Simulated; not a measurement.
Input:

Input:
```yaml
crystal:
  lattice:
    - [0.0, 2.866514206, 2.866514206]
    - [2.866514206, 0.0, 2.866514206]
    - [2.866514206, 2.866514206, 0.0]
  atoms:
    - { symbol: Se, position: [0.75, 0.75, 0.75] }
    - { symbol: Zn, position: [0.0, 0.0, 0.0] }
kpoints:
  mp_grid: { grid: [8, 8, 8] }
  band_path:
    path:
      - [[0.0, 0.0, 0.0], [0.5, 0.0, 0.5], [0.625, 0.25, 0.625]]  # Γ-X-U
      - [[0.375, 0.375, 0.75], [0.0, 0.0, 0.0], [0.5, 0.5, 0.5], [0.5, 0.25, 0.75], [0.5, 0.0, 0.5]]  # K-Γ-L-W-X
      - [VBM, CBM]
    npoints: 18
basis: { xc_grid: 2 }
hamiltonian:
  xc: pbe
  pseudopotentials: { kind: paw }
scf:
  n_extra_bands: 8
  convergence: { dr2_threshold: 0.0000000001 }
  occupations: { method: fixed }
checkpoint: { write: static.run }
output:
  forces: true
  stress: true
  eigenvalues: true
  cutoff_correction: 700 eV
  dos:
    e_range: [-15.0, 12.0]
    de: 0.05
    nscf_kmesh: { grid: [13, 13, 13] }
    projected: { site_lists: { cell: [Se, Zn] } }
```

Output (shortened):

```
Pseudopotential: Se, paw, valence charge 16
Pseudopotential: Zn, paw, valence charge 12
Functional definition: PBE
Crystal: 2 atoms, lattice volume = 47.108 Å³
Basis set: ecut = 420 eV, 941 PW (Γ), exchange–correlation on 60×60×60 points (8 copies of the dense FFT grid, shifted against one another)
Bands: 22, of which v1, the nominal top of the filled ones, is band 14 counted from 1 (13 counted from 0)
Symmetry: 24 space group operations
Space group: F-43m (ITA 216), of the structure as read, at distance tolerance 3.6e-5 Å
k-points: 29 of 512 (time reversal used)
SCF iter   1: F=—  HF=-8789.536560 eV  |F-HF|=—  |Δ(HF+E_count)|=         —  Δρ=7.93e-4  dr2=5.01e-4  ethr=1.77e-3  ⟨swp⟩=5.0  Hψ=2722  notcnv=0  defer=166
preconditioner: auto → none
SCF iter   2: F=—  HF=-8789.536332 eV  |F-HF|=—  |Δ(HF+E_count)|=   2.28e-4  Δρ=4.73e-4  dr2=5.57e-5  ethr=1.79e-6  ⟨swp⟩=2.5  Hψ=1139  notcnv=0  defer=169
SCF iter   3: F=—  HF=-8789.536345 eV  |F-HF|=—  |Δ(HF+E_count)|=   1.30e-5  Δρ=1.90e-4  dr2=1.19e-5  ethr=1.99e-7  ⟨swp⟩=2.0  Hψ=801  notcnv=0  defer=161
SCF iter   4: F=—  HF=-8789.536347 eV  |F-HF|=—  |Δ(HF+E_count)|=   1.80e-6  Δρ=7.72e-5  dr2=1.24e-6  ethr=4.26e-8  ⟨swp⟩=2.0  Hψ=775  notcnv=0  defer=96
SCF iter   5: F=—  HF=-8789.536353 eV  |F-HF|=—  |Δ(HF+E_count)|=   5.78e-6  Δρ=8.36e-6  dr2=2.90e-8  ethr=4.45e-9  ⟨swp⟩=2.0  Hψ=804  notcnv=0  defer=95
SCF iter   6: F=—  HF=-8789.536353 eV  |F-HF|=—  |Δ(HF+E_count)|=   7.36e-8  Δρ=3.59e-6  dr2=4.54e-9  ethr=1.03e-10  ⟨swp⟩=2.2  Hψ=905  notcnv=0  defer=95
SCF iter   7: F=-8789.536353 eV  HF=-8789.536353 eV  |F-HF|=1.87e-10  |Δ(HF+E_count)|=   1.86e-9  Δρ=5.90e-7  dr2=9.44e-11  ethr=1.00e-12  ⟨swp⟩=7.8  Hψ=3733  notcnv=0
SCF 1 converged in 7 iterations: F = -8789.536353 eV  dr2 = 9.44e-11
NSCF: frozen V_eff on 16 k-points
NSCF: frozen V_eff on 16 k-points
NSCF: frozen V_eff on 7 k-points
NSCF: frozen V_eff on 2 k-points
NSCF: frozen V_eff on 2 k-points
NSCF: frozen V_eff on 2 k-points
NSCF: frozen V_eff on 2 k-points
NSCF: frozen V_eff on 2 k-points
NSCF: frozen V_eff on 2 k-points
NSCF: frozen V_eff on 129 k-points
NSCF: frozen V_eff on 84 k-points
SCF converged after 7 iterations
Free energy (F): -8789.536353 eV
Harris-Foulkes:  -8789.536353 eV  (|F-HF|=1.87e-10)
Internal energy: -8789.536353 eV  (E = F + TS)
E sigma→0 (E₀):  -8789.536353 eV
Estimated correction to a cutoff of 700 eV: -0.003253 eV
Fermi energy:    6.315160 eV
--- Per-component energies (eV) ---
  E_band       = -391.787632
  E_kinetic    = 249.332939
  E_local      = -4442.481509  (includes V_loc(G=0)·N_el)
  E_nonlocal   = 18.693483
  E_hartree    = 2055.608661
  E_xc         = -241.026231
  E_vxc        = -149.651126  (∫ρ·V_xc dr)
  E_paw        = -3739.772785  (= ΣΔE_a)
  E_vpaw       = -178.897696  (= ΣTr[D̂ρ^β])
  E_aug_tail   = -0.000934  (compensation charges beyond the density's cutoff)
  E_ewald      = -2689.889978
  E_smearing   =  0.000000  (= −TS)
  E_closure    = 0.000000  (closes the sum)
  Σ components = -8789.536353   (vs F -8789.536353, Δ=0.00e0)
  [band-id]    e_kinetic+e_local+e_nonlocal+2·e_hartree+e_vxc+e_vpaw+e_augmentation_tail = -391.787520   (vs E_band -391.787632, Δ=1.12e-4)
--- Forces (eV/Å), atoms counted from 1 ---
  atom   1  Se     0.00000000     0.00000000     0.00000000
  atom   2  Zn     0.00000000     0.00000000     0.00000000
  max |Σ_I F_I| component: 1.62e-16 eV/Å
--- Stress (GPa, compression-positive) ---
       -0.005083       0.000000       0.000000
        0.000000      -0.005083       0.000000
        0.000000       0.000000      -0.005083
  P = ⅓ Tr σ = -0.0051 GPa (-0.051 kbar)
--- Band table (eV; the first three rows and the last of 29) ---
  k-point 0: bands = ["-40.4663", "-40.4663", "-40.4663", "-40.4625", "-40.4625", "-6.7318", "-0.1061", "-0.1061", "-0.1061", "0.2343", "0.2343", "6.3152", "6.3152", "6.3152", "7.4672", "12.1344", "12.1344", "12.1344", "16.1095", "17.7294", "17.7294", "19.2878"]
  k-point 1: bands = ["-40.4663", "-40.4663", "-40.4663", "-40.4625", "-40.4625", "-6.6377", "-0.0972", "-0.0915", "-0.0915", "0.2331", "0.2331", "5.0199", "6.1728", "6.1728", "8.4621", "12.0502", "12.3766", "12.3766", "16.9645", "16.9645", "16.9697", "18.6802"]
  k-point 2: bands = ["-40.4663", "-40.4662", "-40.4662", "-40.4625", "-40.4625", "-6.3945", "-0.0592", "-0.0592", "-0.0390", "0.2345", "0.2345", "3.3575", "5.8669", "5.8669", "8.9724", "12.7440", "12.7440", "12.7836", "16.7254", "16.7254", "16.9644", "20.0868"]
  k-point 28: bands = ["-40.4663", "-40.4662", "-40.4660", "-40.4625", "-40.4624", "-5.7483", "0.0088", "0.0836", "0.2067", "0.2084", "0.5076", "1.7976", "3.6935", "3.8114", "11.7078", "11.7985", "13.2076", "14.0315", "17.7663", "19.9400", "20.2082", "20.7867"]
```

Cost: around 16 core-seconds (rough) on shared cores.

The cell was relaxed with PBE under the symmetry of its start. Scalar-relativistic: spin–orbit coupling is off unless named, which matters more the heavier the elements.

Potentials: the later of the program's two PAW sets.

The program is a plane-wave DFT code.
